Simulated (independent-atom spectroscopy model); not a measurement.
# X-ray reflectivity of AlAs / TaN / Si / MgO

Calculated: specular X-ray reflectivity by Parratt recursion with Névot-Croce roughness and Henke factors; no beam divergence or background; θ is the grazing angle of incidence, not 2θ. Photon energy 8047.8 eV; layers from the top.

```
layer  density (g/cm³)  thickness (nm)  roughness of its top (nm)
 AlAs             3.28            44.3                       0.43
  TaN            13.29            36.7                       0.23
   Si             2.01            15.1                       0.36
  MgO             3.58       substrate                       0.22
```

```
θ (°)  log₁₀ R
 0.06    -0.01
 0.07    -0.01
 0.08    -0.01
 0.09    -0.01
  0.1    -0.01
 0.11    -0.01
 0.12    -0.01
 0.13    -0.02
 0.14    -0.02
 0.15    -0.02
 0.16    -0.02
 0.17    -0.02
 0.18    -0.03
 0.19    -0.03
  0.2    -0.03
 0.21    -0.04
 0.22    -0.05
 0.23    -0.06
 0.24    -0.09
 0.25    -0.16
 0.26    -0.76
 0.27    -0.43
 0.28    -0.20
 0.29    -0.24
  0.3    -0.44
 0.31    -0.53
 0.32    -0.29
 0.33    -0.20
 0.34    -0.20
 0.35    -0.25
 0.36    -0.33
 0.37    -0.37
 0.38    -0.30
 0.39    -0.24
  0.4    -0.22
 0.41    -0.24
 0.42    -0.29
 0.43    -0.37
 0.44    -0.42
 0.45    -0.42
 0.46    -0.44
 0.47    -0.52
 0.48    -0.63
 0.49    -0.73
  0.5    -0.94
 0.51    -1.29
 0.52    -1.52
 0.53    -1.35
 0.54    -1.10
 0.55    -1.01
```

The reflectivity stays below one half from 0.43° on. Away from its ends the grid shows 4 minima deeper than 0.02 in log₁₀ R, and log₁₀ R is -1.0 at 0.55°.
